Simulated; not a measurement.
## Relaxing ytterbium (bcc)

Method: DFT, PBE, plane waves (420 eV) with PAW, scalar-relativistic.

k-point mesh 10×10×10, Fermi-Dirac smearing 0.1 eV, no spin polarisation. Cell and atoms relax.

Starting structure:

```cif
data_structure
_symmetry_space_group_name_H-M 'P 1'
_symmetry_Int_Tables_number 1
_cell_length_a 3.7710
_cell_length_b 3.7710
_cell_length_c 3.7710
_cell_angle_alpha 109.471
_cell_angle_beta 109.471
_cell_angle_gamma 109.471
_cell_volume 41.28
loop_
_atom_site_label
_atom_site_type_symbol
_atom_site_fract_x
_atom_site_fract_y
_atom_site_fract_z
_atom_site_occupancy
Yb1 Yb 0.00000 0.00000 0.00000 1
```

Problem. The pressure at the start is -2.4 GPa. By how much does the volume change?

Solution. From 41.28 to 34.67 Å³ per atom, -16.0 %. 

Problem. How much energy does the relaxation gain?

Solution. 58.5 meV per atom.

Path of the relaxation (the plane waves are chosen anew near the end, which can shift the energy a little):

```json
{"step": "0", "E − E(final) (meV/atom)": "58.55", "V (Å³/atom)": "41.281", "P (GPa)": "-2.44", "max force (eV/Å)": "0.000"}
{"step": "1", "E − E(final) (meV/atom)": "25.21", "V (Å³/atom)": "38.832", "P (GPa)": "-1.79", "max force (eV/Å)": "0.000"}
{"step": "2", "E − E(final) (meV/atom)": "1.79", "V (Å³/atom)": "33.431", "P (GPa)": "0.85", "max force (eV/Å)": "0.000"}
{"step": "3", "E − E(final) (meV/atom)": "-1.07", "V (Å³/atom)": "34.850", "P (GPa)": "-0.05", "max force (eV/Å)": "0.000"}
{"step": "4", "E − E(final) (meV/atom)": "-1.11", "V (Å³/atom)": "34.767", "P (GPa)": "0.00", "max force (eV/Å)": "0.000"}
{"step": "5", "E − E(final) (meV/atom)": "0.02", "V (Å³/atom)": "34.767", "P (GPa)": "-0.05", "max force (eV/Å)": "0.000"}
{"step": "6", "E − E(final) (meV/atom)": "-0.02", "V (Å³/atom)": "34.674", "P (GPa)": "0.00", "max force (eV/Å)": "0.000"}
{"step": "7", "E − E(final) (meV/atom)": "0.00", "V (Å³/atom)": "34.674", "P (GPa)": "0.00", "max force (eV/Å)": "0.000"}
```

Time and hardware: the PBE relaxation behind this took 20 s of wall time on one thread of Intel Xeon Platinum 8259CL (Skylake/Cascade Lake). The command was `dft run input.yaml --threads 1 --pin off --max-ram 3584MiB --backend cpu --events-out ev --progress --plain --runs-dir out`. The host was shared, so the time is rough. The program was a development build.
